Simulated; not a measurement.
ZrN (rock salt)

```xyz
4
Lattice="0.0000 4.5952 4.5952 2.2976 2.2976 4.5952 2.2976 2.2976 0.0000" Properties=species:S:1:pos:R:3 pbc="T T T"
N      0.0000     0.0000     0.0000
N      2.2976     4.5952     2.2976
Zr     2.2976     2.2976     2.2976
Zr     2.2976     4.5952     4.5952
```

The atoms are displaced by Q × the pattern below (from a DFPT mode at X = (0.5, 0.5, 0.0), largest move 1; Q in Å), at fixed cell. (q is in reciprocal vectors of the primitive cell; the cell shown is doubled to hold the pattern.)

```json
[
 {"atom": "N1", "x": "0.000", "y": "0.000", "z": "1.000"},
 {"atom": "N2", "x": "0.000", "y": "0.000", "z": "-1.000"},
 {"atom": "Zr3", "x": "0.000", "y": "0.000", "z": "-0.059"},
 {"atom": "Zr4", "x": "0.000", "y": "0.000", "z": "0.059"}
]
```

These are PBE (plane waves to 420 eV, PAW, scalar-relativistic) values and carry that method's errors. k mesh 17×17×17 (Γ-centred), Fermi-Dirac smearing 0.05 eV. The energy includes the smearing's −TS. With partly filled bands, energies and forces of such displacements shift with the k mesh and the smearing. The PAW data are the program's earlier set. ZrN is run without spin polarisation. ZrN was relaxed with its symmetry unable to fall. The zero of ΔE is the undisplaced structure. The last digit holds for this mesh only.

| Q (Å) | ΔE (meV/cell) |
|---|---|
| -0.180 | withheld |
| -0.150 | 242.1 |
| -0.120 | 154.1 |
| -0.090 | 86.3 |
| -0.060 | 38.2 |
| -0.030 | 9.5 |
| 0.000 | 0.0 |
| 0.030 | 9.5 |
| 0.060 | 38.2 |
| 0.090 | 86.3 |
| 0.120 | 154.1 |
| 0.150 | 242.1 |
| 0.180 | withheld |

Fit an even polynomial form (powers 2, 4) to the given rows and predict ΔE at Q = 0.180.

Least squares on the 11 given rows: ΔE = (10590)·Q² + (7427)·Q⁴, in meV/cell with Q in Å; root-mean-square residual 0.05 meV/cell. At 0.180 the fit gives 350.9 meV/cell; the calculation gives 350.4 meV/cell, so the extrapolation is off by 0.5 (+0.1 %). The quadratic term alone would give 343.1 meV/cell.

(A displaced cell: forces are minus the slopes of the energy, force constants its curvatures, and phonons follow from these.)
